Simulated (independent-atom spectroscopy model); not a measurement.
## Mo₃S₄: photoelectron survey

Material: Mo₃S₄, density 5.199 g/cm³ (from a cell in the Crystallography Open Database). Simulated survey. Each area is atoms × Dirac-Hartree-Slater cross section × dipole angular factor (unpolarised light) × TPP-2M mean free path, with flat transmission and tabulated elemental binding energies, so there are no chemical shifts. The TPP-2M gap parameter is set to 0, which shortens the paths if the solid is an insulator. At this photon energy non-dipole terms are ignored and TPP-2M is extrapolated. Listed are full shells bound by more than 14 eV, with kinetic energy above 150 eV and area above 1 % of the strongest (a doublet is listed only if both partners pass the cuts on binding and kinetic energy, and then whole if its stronger partner passes 1 %); Auger lines and the 2s levels of N, O and F are left out, and shallow levels are bands in real solids.

Conditions: photon energy 2984.3 eV, 90° between source and analyser.

Peaks as binding energy (eV) (assignment, relative intensity): 35.5 (Mo 4p3/2, 7.3), 37.6 (Mo 4p1/2, 3.9), 63.2 (Mo 4s, 5.2), 162.5 (S 2p3/2, 5.0), 163.6 (S 2p1/2, 2.6), 227.9 (Mo 3d5/2, 19.4), 230.9 (S 2s, 15.8), 231.1 (Mo 3d3/2, 13.6), 394.0 (Mo 3p3/2, 46.8), 411.6 (Mo 3p1/2, 24.7), 506.3 (Mo 3s, 25.7), 2472.0 (S 1s, 73.3), 2520.0 (Mo 2p3/2, 100.0), 2625.0 (Mo 2p1/2, 44.2).

Problem. How do the shares of the listed intensity compare with the atomic fractions?

Solution. Mo: 75.1 % of the intensity, 42.9 % of the atoms; S: 24.9 % of the intensity, 57.1 % of the atoms. Subshell cross sections and mean free paths differ from peak to peak.
